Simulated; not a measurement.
# Ge started on a Sn site next to an I vacancy in cubic perovskite CsSnI3, 39 atoms, charge +1

All numbers come from an electronic-structure code (PAW, plane waves, no spin–orbit coupling) at the single k point (¼, ¼, ¼) without its symmetry partners. The atoms were relaxed with PBEsol in a fixed cell; other functionals are single points on those atoms unless said otherwise. The valence top and gap of the host come from its small cell on a dense mesh, with the band extrema sought between the mesh points, lined up by the mean potential, PBEsol gap 0.15 eV, HSE06 gap 0.52 eV. The charge correction uses an assumed dielectric constant of 30.

Relaxed structure:

```yaml
crystal:
  lattice:
    - [12.31446, 0.00000, 0.00000]
    - [0.00000, 12.31446, 0.00000]
    - [0.00000, 0.00000, 12.31446]
  atoms:
    - { symbol: Cs, position: [0.98941, 0.98976, 0.99356] }
    - { symbol: Cs, position: [0.98330, 0.97980, 0.48908] }
    - { symbol: Cs, position: [0.98496, 0.51267, 0.00076] }
    - { symbol: Cs, position: [0.99546, 0.51728, 0.49001] }
    - { symbol: Cs, position: [0.51507, 0.97102, 0.99526] }
    - { symbol: Cs, position: [0.51575, 0.98563, 0.49818] }
    - { symbol: Cs, position: [0.52144, 0.53144, 0.99832] }
    - { symbol: Cs, position: [0.50795, 0.51382, 0.50389] }
    - { symbol: Ge, position: [0.25975, 0.24198, 0.28215] }
    - { symbol: Sn, position: [0.25398, 0.24887, 0.72963] }
    - { symbol: Sn, position: [0.25254, 0.74317, 0.25235] }
    - { symbol: Sn, position: [0.25314, 0.75041, 0.75128] }
    - { symbol: Sn, position: [0.76153, 0.25030, 0.24722] }
    - { symbol: Sn, position: [0.75567, 0.25027, 0.75024] }
    - { symbol: Sn, position: [0.75256, 0.75008, 0.24964] }
    - { symbol: Sn, position: [0.75428, 0.74987, 0.74861] }
    - { symbol: I, position: [0.18218, 0.24048, 0.49682] }
    - { symbol: I, position: [0.25750, 0.74468, 0.00222] }
    - { symbol: I, position: [0.24969, 0.76159, 0.50176] }
    - { symbol: I, position: [0.70448, 0.24771, 0.99890] }
    - { symbol: I, position: [0.78955, 0.25254, 0.49824] }
    - { symbol: I, position: [0.75342, 0.75298, 0.99917] }
    - { symbol: I, position: [0.75391, 0.74688, 0.49914] }
    - { symbol: I, position: [0.99813, 0.24937, 0.20710] }
    - { symbol: I, position: [0.00060, 0.25312, 0.79300] }
    - { symbol: I, position: [0.00185, 0.75308, 0.24709] }
    - { symbol: I, position: [0.00340, 0.74856, 0.75195] }
    - { symbol: I, position: [0.48107, 0.25069, 0.30742] }
    - { symbol: I, position: [0.49742, 0.24603, 0.69899] }
    - { symbol: I, position: [0.50203, 0.74963, 0.25170] }
    - { symbol: I, position: [0.50384, 0.75196, 0.74814] }
    - { symbol: I, position: [0.25335, 0.01476, 0.24820] }
    - { symbol: I, position: [0.25399, 0.00324, 0.77150] }
    - { symbol: I, position: [0.24661, 0.49739, 0.25836] }
    - { symbol: I, position: [0.25623, 0.49880, 0.74401] }
    - { symbol: I, position: [0.74698, 0.00022, 0.25102] }
    - { symbol: I, position: [0.75416, 0.99975, 0.74706] }
    - { symbol: I, position: [0.74862, 0.50063, 0.24573] }
    - { symbol: I, position: [0.74803, 0.50021, 0.75241] }
```

Chemical potentials μ are those of reference phases of the elements at zero temperature by the same functional (the usual solids, diamond for C, grey Sn, and the molecules H2, N2, O2, F2, Cl2, Br2 and S8).

```csv
functional,E(defect) − E(host) − Σ nμ + q·E_VBM (eV),monopole (eV),alignment (eV),formation energy at E_F = VBM (eV),moment (μB),"wall time, shared host"
PBEsol,2.67,0.06,-0.45,2.28,0 (no spin),28 s on NVIDIA GB300 (relaxation)
```

(1) Estimate the formation energy and moment that HSE06 gives on these atoms.

(2) How does the monopole term follow by hand for this cubic cell?

All elements are taken at their own reference at once; growth conditions shift these energies, within the limits that competing phases set.

The ideal cubic host may itself distort, and that gain is in these energies.

One k point and a cell of this size can leave errors of several tenths of an eV in such numbers.

Answers

(1) 2.37 eV at E_F = VBM (2.76 eV before the monopole term 0.06 eV and the alignment -0.45 eV), moment 0 (no spin).

(2) q²·α·e²/(4πε₀)/(2εL) with the Madelung constant α = 2.837 and e²/4πε₀ = 14.40 eV·Å: 1 × 2.837 × 14.40 / (2 × 30 × 12.314) = 0.06 eV.
